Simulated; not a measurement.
# Ga: computed property card

Ga:
```cif
data_Ga2
_chemical_formula_sum 'Ga2'
_space_group_name_H-M_alt 'P 1'
_space_group_IT_number 1
_cell_length_a 4.24822
_cell_length_b 4.24822
_cell_length_c 3.29598
_cell_angle_alpha 90.000
_cell_angle_beta 90.000
_cell_angle_gamma 142.352
loop_
_space_group_symop_operation_xyz
  'x, y, z'
loop_
_atom_site_label
_atom_site_type_symbol
_atom_site_fract_x
_atom_site_fract_y
_atom_site_fract_z
_atom_site_occupancy
Ga1 Ga 0.86664 0.13336 0.75000 1
Ga2 Ga 0.13336 0.86664 0.25000 1
```

Space group Cmcm (No. 63); conventional cell a = 2.741 Å, b = 8.042 Å, c = 3.296 Å, α = 90.00°, β = 90.00°, γ = 90.00°.

Method: PBE+D3(BJ) (plane waves, PAW). Structure relaxed to zero pressure with the same functional. Other levels are named where they apply.

**Cell and energy**

| Item | Value |
|---|---|
| Volume per atom | 18.17 Å³ |
| Density | 6.37 g/cm³ |

**Electronic structure**

| Item | Value |
|---|---|
| Electronic character | metallic (no gap) |
| Density of states at the Fermi level | 0.33 states/eV per atom (mean over ±0.08 eV) |

**Mechanics**

| Item | Value |
|---|---|
| Bulk modulus (Birch–Murnaghan fit) | 56.5 GPa |
| Pressure derivative B′ | 5.3 |

The workflow started from an entry of the Crystallography Open Database (COD, 248 K), which files this formula under 4 space groups. It is not the phase usual at ambient conditions (space group No. 64). The cell keeps a stress of up to 0.3 GPa. Symmetry was held in the PBE+D3(BJ) relaxation; whether a distortion lowers the energy is not shown. The pairwise dispersion correction was not fitted to metals. Axis ratios of metals converge slowly with the k-mesh, so a and c are less sure than the volume. Spin–orbit coupling is left out wherever it is not named.

Potentials: the later of the program's two PAW sets.
